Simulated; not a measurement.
Y:
```xyz
1
Lattice="3.4339 0.0000 0.0000 -1.7169 2.9738 0.0000 0.0000 0.0000 26.0000" Properties=species:S:1:pos:R:3 pbc="T T F"
Y      0.0000     0.0000    13.0000
```
The run is spin-polarised; directions of the spins, atom by atom: ↑.
Free-standing layer in the xy plane with vacuum along z and no interaction between images.

Relaxed with PBE. Special points in fractions of this cell's reciprocal vectors: Γ (0.000, 0.000, 0.000); M (0.500, 0.000, 0.000); K (0.333, 0.333, 0.000).

**Question.** List the band energies nearest the Fermi level at these points for plane-wave PAW PBE.

**Answer.** In eV from the Fermi level; about four levels below and three above (degenerate sets whole), none deeper than 8.9 eV; points with the same levels are listed once.

| k | below | above |
|---|---|---|
| Γ ↑ | -3.91 -0.28 -0.01 | 1.56 1.56 3.23 |
| M ↑ | -1.64 -0.76 | 1.18 1.74 2.64 |
| K ↑ | – | 0.08 0.08 0.28 0.28 |
| Γ ↓ | -3.26 | 0.47 0.79 1.87 1.87 |
| M ↓ | -1.21 | 0.27 2.01 2.21 |
| K ↓ | – | 0.59 0.59 1.26 1.26 |

Space group P6/mmm (flat triangular-type). The layer was typed in or built on a layer type; whether it exists free-standing was not checked. It is flat by the symmetry kept. The cell was relaxed with PBE under the symmetry of its start; whether a distortion lowers the energy is not shown. Spin order of the final state: ferromagnetic, chosen from 2 collinear starts compared on coarse meshes (ties went to the first, and starts can fall back to one state), not a proven ground state. Spin–orbit coupling is left out wherever it is not named.

Potentials: the later of the program's two PAW sets.
